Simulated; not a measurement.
Hf$_{2}$CH$_{2}$O$_{2}$:
```yaml
crystal:
  lattice:
    - [3.28830, 0.00000, 0.00000]
    - [-1.64415, 2.84775, 0.00000]
    - [0.00000, 0.00000, 40.00000]
  atoms:
    - { symbol: H, position: [0.33333, 0.66667, 0.41161] }
    - { symbol: O, position: [0.33333, 0.66667, 0.43599] }
    - { symbol: Hf, position: [0.66667, 0.33333, 0.46973] }
    - { symbol: C, position: [0.00000, 0.00000, 0.50000] }
    - { symbol: Hf, position: [0.33333, 0.66667, 0.53027] }
    - { symbol: O, position: [0.66667, 0.33333, 0.56401] }
    - { symbol: H, position: [0.66667, 0.33333, 0.58839] }
```
The layer is periodic in x and y and isolated along z.

Relaxed with PBE.

Problem. All from PBE (plane waves, PAW), unless another level is named. Give the electronic character.

Solution. metallic.

Problem. Next, the gap with spin–orbit coupling?

Solution. none.

Problem. What about the work function?

Solution. 2.30 eV.

Space group P-3m1 (M2XT2 MXene (fcc sites)-type). The layer was typed in or built on a layer type; whether it exists free-standing was not checked. The PBE relaxation kept the symmetry of its start; its stability against distortions is not shown here. The run is not spin-polarised. Spin–orbit coupling is left out wherever it is not named.

Potentials: the later of the program's two PAW sets.
